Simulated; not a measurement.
A starting guess for CdO:

```xyz
4
Lattice="3.1638 0.0000 0.0000 0.0000 3.1638 0.0000 0.0000 0.0000 5.5708" Properties=species:S:1:pos:R:3 pbc="T T T"
Cd     0.0000     1.5819     0.0000
Cd     1.5819     0.0000     2.7854
O      0.0000     0.0000     1.3927
O      0.0000     0.0000     4.1781
```

**Question.** What pressure does plane-wave PAW PBE find here?

**Answer.** 25.1 GPa.

**Question.** Cell and atoms are relaxed under the start's symmetry. What changes?

**Answer.** The volume grows by 19.4 % and the energy changes by -180 meV/atom; space group P4_2/mmc. Structure at the end of this first relaxation, on a coarse k-mesh:
```xyz
4
Lattice="3.3557 0.0000 0.0000 0.0000 3.3557 0.0000 0.0000 0.0000 5.9146" Properties=species:S:1:pos:R:3 pbc="T T T"
Cd     0.0000     1.6779     0.0000
Cd     1.6779     0.0000     2.9573
O      0.0000     0.0000     1.4786
O      0.0000     0.0000     4.4359
```

The cell is a constructed one: a structure type filled with these elements; neither database checked (COD, Materials Project) lists it. It is not the phase usual at ambient conditions (space group No. 225). Symmetry was held in the PBE relaxation; whether a distortion lowers the energy is not shown.

Potentials: the later of the program's two PAW sets.
